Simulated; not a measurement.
**Computed properties of Mn2Nb**

Mn$_{2}$Nb:
```yaml
crystal:
  lattice:
    - [5.00280, 0.00000, 0.00000]
    - [-2.50140, 4.33255, 0.00000]
    - [0.00000, 0.00000, 7.88947]
  atoms:
    - { symbol: Mn, position: [0.83651, 0.67302, 0.50000] }
    - { symbol: Mn, position: [0.83651, 0.16349, 0.50000] }
    - { symbol: Mn, position: [0.32698, 0.16349, 0.50000] }
    - { symbol: Mn, position: [0.49684, 0.50316, 0.00000] }
    - { symbol: Mn, position: [0.00632, 0.50316, 0.00000] }
    - { symbol: Mn, position: [0.49684, 0.99368, 0.00000] }
    - { symbol: Mn, position: [0.66667, 0.33333, 0.74999] }
    - { symbol: Mn, position: [0.66667, 0.33333, 0.25001] }
    - { symbol: Nb, position: [0.00000, 0.00000, 0.18967] }
    - { symbol: Nb, position: [0.00000, 0.00000, 0.81033] }
    - { symbol: Nb, position: [0.33333, 0.66667, 0.68984] }
    - { symbol: Nb, position: [0.33333, 0.66667, 0.31016] }
```
The run is spin-polarised; directions of the spins, atom by atom: ↑ ↑ ↑ ↑ ↑ ↑ ↓ ↓ ↓ ↓ ↓ ↓.

Space group P6_3/mmc (No. 194); conventional cell a = b = 5.0028 Å, c = 7.8895 Å, α = β = 90.00°, γ = 120.00°.

Method: the unnamed program at the r²SCAN level (PAW). The cell and atoms are relaxed at this level. Other levels are named where they apply.

### Cell and energy

* **Volume per atom**: 14.25 Å³
* **Density**: 7.88 g/cm³
* **Formation energy from the elements (no fitted shifts)**: 0.004 eV/atom

### Electronic structure

* **Electronic character**: metallic (no gap)
* **Density of states at the Fermi level**: 0.91 states/eV per atom (mean over ±0.08 eV)

### Magnetism

- Magnetic order: ferrimagnetic
- Net moment: 0.72 μB per atom

The first step of the workflow began from a Materials Project structure, measured or hypothetical; the Crystallography Open Database copy checked does not list it. Whether it is the stable phase at ambient conditions was not checked. The r²SCAN relaxation kept the symmetry of its start, as lowered by the spin order; its stability against distortions is not shown here. Spin order of the final state: ferrimagnetic, chosen from 3 collinear starts compared on coarse meshes (ties went to the first, and starts can fall back to one state), not a proven ground state. Other orbital occupations within this spin state were not tried. For itinerant 3d metals, meta-GGAs of the SCAN family and hybrids are commonly reported to give too large moments. Point labels and valley counts follow the cell and symmetry of the run, lower than the named group. Axis ratios of metals converge slowly with the k-mesh, so a and c are less sure than the volume. The references are the lowest solids computed at this level, not always the standard phases. The manganese reference at this level is a Cmcm phase, not α-Mn. Spin–orbit coupling is left out wherever it is not named.

Potentials: the later of the program's two PAW sets.
